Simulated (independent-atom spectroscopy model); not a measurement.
**MgRh: calculated X-ray and electron spectroscopy data**

Density 7.097 g/cm³ (from a cell in the Crystallography Open Database); formula mass 127 g/mol; mass fractions Mg 19.1 %, Rh 80.9 %.

**Electron mean free paths.** Calculated: TPP-2M for λ, Dirac partial waves of free atoms for elastic scattering, and the effective attenuation length L = λ(1 − 0.738 ω), ω being the single-scattering albedo. The TPP-2M gap parameter is set to 0, which shortens the paths if the solid is an insulator. Both formulas are extrapolated above 2 keV.

TPP-2M valence count per formula unit: 11; free-electron plasmon energy 22.6 eV.

| energy (eV) | inelastic λ (nm) | elastic (nm) | transport (nm) | albedo | attenuation length (nm) |
| --- | --- | --- | --- | --- | --- |
| 100 | 0.482 | 0.238 | 0.648 | 0.427 | 0.331 |
| 168 | 0.577 | 0.324 | 0.935 | 0.382 | 0.415 |
| 1000 | 1.81 | 0.886 | 4.85 | 0.272 | 1.44 |
| 1200 | 2.07 | 0.983 | 6.10 | 0.254 | 1.69 |
| 2000 | 3.09 | 1.32 | 11.9 | 0.206 | 2.62 |
| 5000 | 6.49 | 2.35 | 44.2 | 0.128 | 5.88 |
| 8000 | 9.61 | 3.23 | 90.9 | 0.096 | 8.93 |
| 8330 | 9.94 | 3.32 | 96.7 | 0.093 | 9.26 |

**Photoelectron survey.** Simulated survey. Each area is atoms × Dirac-Hartree-Slater cross section × dipole angular factor (unpolarised light) × TPP-2M mean free path, with flat transmission and tabulated elemental binding energies, so there are no chemical shifts. The TPP-2M gap parameter is set to 0, which shortens the paths if the solid is an insulator. At this photon energy non-dipole terms are ignored and TPP-2M is extrapolated. Listed are full shells bound by more than 14 eV, with kinetic energy above 150 eV and area above 1 % of the strongest (a doublet is listed only if both partners pass the cuts on binding and kinetic energy, and then whole if its stronger partner passes 1 %); Auger lines and the 2s levels of N, O and F are left out, and shallow levels are bands in real solids.

Conditions: photon energy 2984.3 eV, 54.7° between source and analyser.

```tsv
binding energy (eV)	assignment	relative intensity
47.3	Rh 4p3/2	17.6
49.3	Mg 2p	2.0
50.5	Rh 4p1/2	9.5
81.4	Rh 4s	10.6
88.6	Mg 2s	6.8
307.2	Rh 3d5/2	57.1
311.9	Rh 3d3/2	39.9
496.5	Rh 3p3/2	100.0
521.3	Rh 3p1/2	52.8
628.1	Rh 3s	46.9
1303.0	Mg 1s	81.7
```

**X-ray fluorescence.** Calculated with the Sherman equation for a thick sample under monochromatic light: primary fluorescence only, ideal detector. Only a fixed set of main lines is modelled (Kα, Kβ; from Sc Lℓ, Lη, Lα, Lβ1-4,6,15, Lγ1-3; from Gd Mα and Mβ, which are rough), and Siegbahn partners within 80 eV are merged at their weighted mean. Lines under 1 keV or 0.3 % are left out.

Conditions: 22.163 keV photons, incidence 45°, take-off 45° from the surface.

| energy (keV) | assignment | relative intensity | depth (μm) |
| --- | --- | --- | --- |
| 1.254 | Mg Kα1,2 | 0.98 | 0.32 |
| 2.377 | Rh Lℓ | 2.7 | 1.1 |
| 2.519 | Rh Lη | 0.86 | 1.3 |
| 2.696 | Rh Lα1,2 | 100.0 | 1.5 |
| 2.834 | Rh Lβ1 | 38.2 | 1.7 |
| 2.906 | Rh Lβ3,4 | 26.5 | 1.9 |
| 2.923 | Rh Lβ6 | 0.84 | 1.9 |
| 3.001 | Rh Lβ2,15 | 8.7 | 2.0 |
| 3.144 | Rh Lγ1 | 1.2 | 0.83 |
| 3.364 | Rh Lγ2,3 | 1.8 | 0.73 |

The depth is the 1/e sampling depth of each line in this geometry.

**Electron-excited X-ray lines.** Simulated for a thin foil from relativistic binary-encounter-Bethe cross sections with tabulated yields, Coster-Kronig feeding and branching; no absorption or detector response. Only a fixed set of main lines is modelled (Kα, Kβ; from Sc Lℓ, Lη, Lα, Lβ1-4,6,15, Lγ1-3; from Gd Mα and Mβ, which are rough), and Siegbahn partners within 80 eV are merged at their weighted mean. Lines under 0.5 % are left out.

Conditions: 200 keV beam, spectrum up to 20 keV.

Peaks as energy (keV) (assignment, relative intensity): 1.254 (Mg Kα1,2, 72.2), 2.377 (Rh Lℓ, 3.7), 2.519 (Rh Lη, 1.1), 2.696 (Rh Lα1,2, 100.0), 2.834 (Rh Lβ1, 36.3), 2.906 (Rh Lβ3,4, 8.5), 2.923 (Rh Lβ6, 0.69), 3.001 (Rh Lβ2,15, 6.7), 3.144 (Rh Lγ1, 2.5), 3.364 (Rh Lγ2,3, 1.5).
